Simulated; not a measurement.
The cell whose phonons are given is a generated cell of HfSiO4: the first start was made by placing the elements on the sites of a structure type, and the end was not matched to a known phase here, so it may be hypothetical.

Phonons of a relaxed structure of HfSiO₄ by density-functional perturbation theory (low response-accuracy setting, no LO–TO term) at Γ and zone-boundary points with q components 0 or ½ of the primitive reciprocal vectors. Level of theory: PBE (plane waves to 420 eV, PAW, scalar-relativistic). Γ-centred k-mesh 16×16×10, Fermi–Dirac smearing 0.05 eV. The values are rounded to 5 cm⁻¹; in metals and narrow-gap cells they move by 10 % and more with mesh and smearing.

```
HfSiO4
1.0
    3.61278     0.00000     0.00000
   -1.80639     3.12876     0.00000
    0.00000     0.00000     5.57763
Hf Si O
1 1 4
Direct
  0.00000   0.00000   0.50000
  0.00000   0.00000   0.00000
  0.33333   0.66667   0.27531
  0.66667   0.33333   0.27531
  0.66667   0.33333   0.72469
  0.33333   0.66667   0.72469
```

Space group P6/mmm (No. 191).

Task: Are there soft modes? Where, and how strong?

Result: It is dynamically unstable: imaginary modes at Γ (325i cm⁻¹), M (½, 0, 0) (365i cm⁻¹), A (0, 0, ½) (320i cm⁻¹), L (½, 0, ½) (370i cm⁻¹).

Task: Give the phonon wavenumbers.

Result: 
| q | wavenumbers (cm⁻¹; i marks imaginary) |
|---|---|
| Γ | 325i, 315i (×2), 280i, 180i (×2), 125i (×2), 0 (×3), 105 (×2), 225 (×2), 275, 285, 450 |
| M (½, 0, 0) | 365i, 355i, 345i, 340i, 270i, 265i, 190i, 185i, 165i, 100i, 90i, 150, 280, 315, 320, 335, 340, 365 |
| A (0, 0, ½) | 320i (×2), 215i, 155i (×2), 130i (×2), 60i (×2), 40, 95 (×2), 135, 230, 260, 285 (×2), 415 |
| L (½, 0, ½) | 370i, 340i, 335i, 295i, 275i, 265i, 230i, 130i, 100i, 60, 150, 215, 225, 285, 325, 335, 345, 355 |

No spin polarisation in the result. No Hubbard U is applied.
